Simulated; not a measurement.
Input file for the unnamed code:

Unnamed-code input:
```yaml
crystal:
  lattice:
    - [-1.6550595198, 1.6550595198, 5.6383162919]
    - [1.6550595198, -1.6550595198, 5.6383162919]
    - [1.6550595198, 1.6550595198, -5.6383162919]
  atoms:
    - { symbol: Ta, position: [0.9993691403, 0.4993691403, 0.5] }
    - { symbol: Ta, position: [0.2493691403, 0.2493691403, 0.0] }
    - { symbol: P, position: [0.4166308597, 0.9166308597, 0.5] }
    - { symbol: P, position: [0.6666308597, 0.6666308597, 0.0] }
kpoints:
  mp_grid: { grid: [17, 17, 17] }
  band_path:
    path:
      - [[0.0, 0.0, 0.0], [0.0, 0.0, 0.5], [0.25, 0.25, 0.25], [0.0, 0.5, 0.0], [0.0, 0.0, 0.0], [0.5, 0.5, -0.5], [0.2715411246, 0.7284588754, -0.2715411246]]  # Γ-X-P-N-Γ-M-S
      - [[-0.2715411246, 0.2715411246, 0.2715411246], [0.0, 0.0, 0.0]]  # S_0-Γ
      - [[0.0, 0.0, 0.5], [-0.0430822492, 0.0430822492, 0.5]]  # X-R
      - [[0.5, 0.5, -0.0430822492], [0.5, 0.5, -0.5]]  # G-M
    npoints: 12
basis: { xc_grid: 2 }
hamiltonian:
  xc: pbesol
  pseudopotentials: { paw: { folder: ./paw }, kind: paw }
scf:
  n_extra_bands: 8
  convergence: { dr2_threshold: 0.0000000001 }
  occupations: { method: gaussian, width: 0.05 }
checkpoint: { write: metal.run }
output:
  forces: true
  stress: true
  eigenvalues: true
  cutoff_correction: 700 eV
  dos:
    e_range: [-15.0, 12.0]
    de: 0.05
    nscf_kmesh: { grid: [26, 26, 26] }
    projected: { site_lists: { cell: [P, Ta] } }
```

Output (shortened):

```
basis.fft_grid_basis auto: the FFT boxes are laid along the combinations [[1, 0, 1], [0, 1, 1], [0, 0, 1]] of the cell's own vectors, 3.310, 3.310 and 6.105 Å …
Pseudopotentials: kind: paw
Pseudopotential: Ta, paw, valence charge 13
Pseudopotential: P, paw, valence charge 5
Functional definition: PBEsol
Crystal: 4 atoms, lattice volume = 61.778 Å³
Basis set: ecut = 420 eV, 1215 PW (Γ), FFT grids on a1+a3, a2+a3, a3, exchange–correlation on 48×48×90 points (8 copies of the dense FFT grid, shifted against one another)
Bands: 26, of which v1, the nominal top of the filled ones, is band 18 counted from 1 (17 counted from 0)
Symmetry: 8 space group operations
Space group: I41md (ITA 109), of the structure as read, at distance tolerance 4.0e-5 Å
k-points: 405 of 4913 (time reversal used)
PAW frozen core: Ta, regenerated for the run's functional, and the local potential with it
PAW frozen core: P, regenerated for the run's functional, and the local potential with it
Initial density: superposition of atomic densities (chi_scale 0.1, normalization cell, long waves kept (reshape's long-wave potential 0.00 eV rms))
Initial wavefunctions: pseudopotential atomic-orbital guess
Eigensolver: davidson
Functional: x = pbesol(κ = 0.804, μ = 0.12345679012345678), c = pbesol(β = 0.046)
SCF iter   1: F=—  HF=-21099.192146 eV  |F-HF|=—  |Δ(HF+E_count)|=         —  Δρ=3.36e-2  dr2=4.98e-1  ethr=3.10e-3  ⟨swp⟩=5.8  Hψ=52290  notcnv=0  defer=23
all-band conjugate gradients solve this SCF's bands
preconditioner: auto → Kerker (q_TF=auto, 2.493 Å⁻¹)
SCF iter   2: F=—  HF=-21099.084833 eV  |F-HF|=—  |Δ(HF+E_count)|=   1.07e-1  Δρ=2.03e-2  dr2=1.73e-1  ethr=1.38e-3  ⟨swp⟩=2.0  Hψ=15942  notcnv=0  defer=498
SCF iter   3: F=—  HF=-21099.035451 eV  |F-HF|=—  |Δ(HF+E_count)|=   4.94e-2  Δρ=2.64e-3  dr2=6.14e-3  ethr=4.81e-4  ⟨swp⟩=2.6  Hψ=16962  notcnv=0  defer=773
SCF iter   4: F=—  HF=-21099.034031 eV  |F-HF|=—  |Δ(HF+E_count)|=   1.42e-3  Δρ=5.63e-4  dr2=2.72e-4  ethr=1.71e-5  ⟨swp⟩=2.0  Hψ=12655  notcnv=0  defer=773
SCF iter   5: F=—  HF=-21099.033983 eV  |F-HF|=—  |Δ(HF+E_count)|=   4.83e-5  Δρ=8.99e-5  dr2=4.82e-6  ethr=7.56e-7  ⟨swp⟩=2.0  Hψ=12985  notcnv=0  defer=773
SCF iter   6: F=—  HF=-21099.033973 eV  |F-HF|=—  |Δ(HF+E_count)|=   9.92e-6  Δρ=1.24e-5  dr2=9.23e-8  ethr=1.34e-8  ⟨swp⟩=2.0  Hψ=13313  notcnv=0  defer=773
SCF iter   7: F=—  HF=-21099.033973 eV  |F-HF|=—  |Δ(HF+E_count)|=   2.86e-8  Δρ=2.15e-6  dr2=3.70e-9  ethr=2.56e-10  ⟨swp⟩=2.0  Hψ=13983  notcnv=0  defer=773
SCF iter   8: F=—  HF=-21099.033973 eV  |F-HF|=—  |Δ(HF+E_count)|=  6.44e-10  Δρ=3.69e-7  dr2=1.10e-10  ethr=1.03e-11  ⟨swp⟩=2.0  Hψ=13365  notcnv=0  defer=773
SCF iter   9: F=-21099.033973 eV  HF=-21099.033973 eV  |F-HF|=7.28e-12  |Δ(HF+E_count)|=  3.27e-11  Δρ=5.85e-8  dr2=1.94e-12  ethr=1.00e-12  ⟨swp⟩=9.2  Hψ=41454  notcnv=0
SCF 1 converged in 9 iterations: F = -21099.033973 eV  dr2 = 1.94e-12
NSCF: frozen V_eff on 112 k-points
NSCF: frozen V_eff on 1330 k-points
SCF converged after 9 iterations
Free energy (F): -21099.033973 eV
Harris-Foulkes:  -21099.033973 eV  (|F-HF|=7.28e-12)
Internal energy: -21099.033567 eV  (E = F + TS)
E sigma→0 (E₀):  -21099.033770 eV
Entropy (-TS):   -0.000406 eV (-0.102 meV/atom)
Estimated correction to a cutoff of 700 eV: -0.002669 eV
Fermi energy:    16.164176 eV
--- Per-component energies (eV) ---
  E_band       = -203.903164
  E_kinetic    = 932.736945
  E_local      = -1381.376421  (includes V_loc(G=0)·N_el)
  E_nonlocal   = 47.113157
  E_hartree    = 509.629202
  E_xc         = -787.119765
  E_vxc        = -595.884545  (∫ρ·V_xc dr)
  E_paw        = -17449.458224  (= ΣΔE_a)
  E_vpaw       = -225.750872  (= ΣTr[D̂ρ^β])
  E_aug_tail   = 0.000195  (compensation charges beyond the density's cutoff)
  E_ewald      = -2971.078273
  E_core_change = 0.519618  (= ΣΔE_core)
  E_smearing   = -0.000406  (= −TS)
  E_closure    =  0.000000  (closes the sum)
  Σ components = -21099.033973   (vs F -21099.033973, Δ=0.00e0)
  [band-id]    e_kinetic+e_local+e_nonlocal+2·e_hartree+e_vxc+e_vpaw+e_augmentation_tail = -203.903138   (vs E_band -203.903164, Δ=2.60e-5)
--- Forces (eV/Å), atoms counted from 1 ---
  atom   1  Ta     0.00000000     0.00000000     0.00004392
  atom   2  Ta     0.00000000     0.00000000     0.00004392
  atom   3  P      0.00000000     0.00000000    -0.00004390
  atom   4  P      0.00000000     0.00000000    -0.00004390
  max |Σ_I F_I| component: 5.60e-8 eV/Å
--- Stress (GPa, compression-positive) ---
       -0.000239       0.000000       0.000000
        0.000000      -0.000239       0.000000
        0.000000       0.000000      -0.000530
  P = ⅓ Tr σ = -0.0003 GPa (-0.003 kbar)
  The stress holds the Pulay correction. Without it, at fixed plane waves, as pw.x and ABINIT print it: P = -0.0282 GPa
  The stress includes an estimate of the error left by incomplete SCF convergence (largest component  0.0000 GPa; it does not cover the PAW one-centre terms).
--- Band table (eV; the first three rows and the last of 405) ---
  k-point 0: bands = ["-51.7236", "-51.7054", "-18.4356", "-18.2695", "-18.2695", "-18.1191", "-18.1191", "-18.0684", "2.3574", "5.2700", "9.0444", "12.7306", "13.6076", "13.6076", "13.6079", "14.1625", "14.5370", "14.5370", "17.1991", "18.2003", "18.8168", "19.4390", "19.5827", "19.5827", "20.6070", "20.6070"]
  k-point 1: bands = ["-51.7229", "-51.7051", "-18.4314", "-18.2783", "-18.2761", "-18.1283", "-18.1257", "-18.0675", "2.4650", "5.3154", "9.0926", "12.5523", "13.4227", "13.5889", "13.6026", "14.0001", "14.5329", "14.6992", "17.0054", "17.8879", "18.9361", "19.1227", "19.6896", "19.9522", "20.5516", "20.7677"]
  k-point 2: bands = ["-51.7210", "-51.7040", "-18.4200", "-18.3030", "-18.2940", "-18.1522", "-18.1442", "-18.0670", "2.7771", "5.4309", "9.2640", "12.1191", "13.0375", "13.1450", "13.2121", "14.1093", "14.8173", "14.9931", "16.6145", "17.1798", "18.7964", "19.2732", "19.9629", "20.3649", "20.6271", "21.3154"]
  k-point 404: bands = ["-51.7143", "-51.7142", "-18.2910", "-18.2759", "-18.2548", "-18.2487", "-18.1185", "-18.1109", "3.5388", "3.5504", "11.5206", "11.5736", "12.7374", "12.9512", "13.1398", "13.4116", "15.1067", "15.3581", "17.4647", "17.8773", "18.8434", "19.0691", "20.0044", "20.0806", "20.7299", "21.2170"]
  band table: 26 of 26 bands, residual norms ≤ 1.0e-3 eV
```

Cost: about 120 core-seconds (a rough figure) on shared cores.

Space group I4_1md, the non-centrosymmetric NbAs-type structure that TaP has at ambient conditions. The first step of the workflow began from a Materials Project structure. Symmetry was held in the PBEsol relaxation; of distortions, only those at the zone centre were tested. The run is not spin-polarised. A small band overlap can be real or an error of a semilocal functional. Spin–orbit coupling is left out wherever it is not named.

Potentials: the earlier of the program's two PAW sets. The files were generated under PBE; for other functionals the program regenerates the frozen cores, and for LDA and PBEsol the local potential too.

The unnamed code is a plane-wave DFT program.
